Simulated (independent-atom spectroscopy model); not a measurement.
Simulated: specular X-ray reflectivity by Parratt recursion with Névot-Croce roughness and Henke factors; no beam divergence or background; θ is the grazing angle of incidence, not 2θ. Photon energy 8047.8 eV (λ = 1.5406 Å).

Question: A film of Al₂O₃ lies on GaAs (density 5.32 g/cm³, roughness 0.48 nm). What thickness, density and surface roughness give this curve?

(θ (°), log₁₀ R): (0.100, 0.00), (0.150, -0.01), (0.200, -0.01), (0.250, -0.02), (0.300, -0.12), (0.350, -1.79), (0.400, -1.61), (0.450, -1.71), (0.500, -1.95), (0.550, -2.31), (0.600, -2.75), (0.650, -3.08), (0.700, -3.09), (0.750, -3.04), (0.800, -3.08), (0.850, -3.24), (0.900, -3.51), (0.950, -3.90), (1.000, -4.26), (1.050, -4.26), (1.100, -4.13), (1.150, -4.10), (1.200, -4.19), (1.250, -4.40), (1.300, -4.77), (1.350, -5.30), (1.400, -5.52), (1.450, -5.23), (1.500, -5.07), (1.550, -5.07), (1.600, -5.22), (1.650, -5.52), (1.700, -6.07), (1.750, -7.18), (1.800, -6.53), (1.850, -6.10), (1.900, -5.97), (1.950, -6.03), (2.000, -6.24), (2.050, -6.63), (2.100, -7.38), (2.150, -7.90), (2.200, -7.16), (2.250, -6.90), (2.300, -6.86), (2.350, -6.97), (2.400, -7.21), (2.450, -7.57), (2.500, -7.94), (2.550, -7.93), (2.600, -7.75), (2.650, -7.68), (2.700, -7.72), (2.750, -7.85), (2.800, -8.06), (2.850, -8.28), (2.900, -8.41), (2.950, -8.43), (3.000, -8.42), (3.050, -8.46)

Answer: The curve was made with thickness 11.5 nm, density 3.76 g/cm³ and roughness 0.79 nm. In a fit the fringe spacing fixes the thickness, the fringe contrast the density (the film is lighter than the substrate, whose critical angle can dominate), and the decay at high angle the roughness. Three successive clear minima on this grid, from 1.75° to 2.5°, give λ/(2Δsin θ) ≈ 12 nm without a refraction correction.
